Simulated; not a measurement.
NbAl3:
Space group I4/mmm (No. 139); a = b = 3.834 Å, c = 8.577 Å, α = β = γ = 90.00°

```tsv
atom	site	symmetry	x	y	z
Al	2b	4/mmm	0.0000	0.0000	0.5000
Al	4d	-4m2	0.0000	0.5000	0.2500
Nb	2a	4/mmm	0.0000	0.0000	0.0000
```
(The calculation used a cell of 4 atoms; values per cell refer to that cell.)

Relaxed with DFT-r²SCAN with PAW potentials. Indices refer to the conventional cell of I4/mmm, a = 3.834 Å, b = 3.834 Å, c = 8.577 Å, α = 90.00°, β = 90.00°, γ = 90.00°.

Q: Simulate the powder diffraction pattern (Cu Kα, λ = 1.54184 Å; lines above 1 %) up to 2θ = 90°.

A: Simulated powder pattern, Cu Kα, λ = 1.54184 Å (kinematic, ideal powder, no thermal factors, no anomalous dispersion; the 30 strongest lines at most, above 1 %, up to 2θ = 90°):

| 2θ (°) | d (Å) | I/Imax (%) | hkl |
|---|---|---|---|
| 20.71 | 4.289 | 20 | (002) |
| 25.45 | 3.500 | 48 | (101) |
| 33.04 | 2.711 | 12 | (110) |
| 39.31 | 2.292 | 15 | (103) |
| 39.32 | 2.292 | 100 | (112) |
| 42.14 | 2.144 | 20 | (004) |
| 47.42 | 1.917 | 29 | (200) |
| 52.27 | 1.750 | 6.4 | (202) |
| 54.57 | 1.682 | 5.6 | (114) |
| 54.58 | 1.681 | 11 | (211) |
| 58.99 | 1.566 | 4.4 | (105) |
| 63.24 | 1.471 | 7.1 | (213) |
| 65.29 | 1.429 | 22 | (204) |
| 69.32 | 1.356 | 9.0 | (220) |
| 73.23 | 1.293 | 2.3 | (222) |
| 75.13 | 1.265 | 14 | (116) |
| 75.16 | 1.264 | 2.2 | (301) |
| 78.94 | 1.213 | 3.8 | (215) |
| 78.96 | 1.212 | 1.9 | (310) |
| 82.68 | 1.167 | 1.7 | (107) |
| 82.71 | 1.167 | 24 | (312)+(303) |
| 84.55 | 1.146 | 1.6 | (206) |
| 84.57 | 1.146 | 11 | (224) |

The first step of the workflow began from a Materials Project structure, measured or hypothetical; the Crystallography Open Database copy checked does not list it. With Al and Nb taken as one species the cell has the higher symmetry I4/mmm, so it may be an ordered model of a mixed-site phase. Its standing as an ambient phase is unchecked. The r²SCAN relaxation kept the symmetry of its start; of distortions, only those at the zone centre were tested. The run is not spin-polarised. Axis ratios of metals converge slowly with the k-mesh, so a and c are less sure than the volume.

Potentials: the later of the program's two PAW sets.
